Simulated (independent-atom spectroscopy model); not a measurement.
**Angle-resolved photoemission from 0.51 nm TiO₂ on GaAs**

Calculated: angle-resolved photoelectron peak ratio of a uniform film on a substrate, with effective attenuation lengths from TPP-2M inelastic mean free paths (nominal band gaps) corrected for elastic scattering by the single-scattering albedo, Dirac-Hartree-Slater cross sections, magic-angle geometry in the dipole approximation. Angles are from the surface normal. Film TiO₂ (4.12 g/cm³) on GaAs (5.32 g/cm³), photon energy 1486.7 eV, peaks O 1s (film) and Ga 2p3/2 (substrate).

Attenuation lengths: 1.75 nm for the film peak in the film, 0.802 nm for the substrate peak in the film and 0.826 nm in the substrate.

The ratio is R = R∞·[1 − exp(−d/(L_f cos θ))]/exp(−d/(L_s cos θ)), with L_f and L_s the first two lengths and R∞ = 0.8136 the ratio of the bulk signals, which holds the third.

```csv
emission angle (°),film/substrate ratio
0,0.388
10,0.397
20,0.426
30,0.484
40,0.590
45,0.675
50,0.797
55,0.982
```
